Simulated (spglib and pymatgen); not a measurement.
Space group P6₃/mmc (No. 194); a = b = 3.747 Å, c = 5.716 Å, α = β = 90.00°, γ = 120.00°

```csv
atom,site,symmetry,x,y,z
Mn,2a,-3m.,0.0000,0.0000,0.0000
As,2c,-6m2,0.3333,0.6667,0.2500
```

### Question
List all atoms of the conventional cell.

### Answer
4 atoms, in fractional coordinates:

```csv
atom,x,y,z
Mn,0.0000,0.0000,0.0000
Mn,0.0000,0.0000,0.5000
As,0.3333,0.6667,0.2500
As,0.6667,0.3333,0.7500
```

The structure is the DFT-relaxed one (GGA, GGA+U or r2SCAN) of Materials Project entry mp-610. (spglib and pymatgen; tolerance 0.01 Å.)
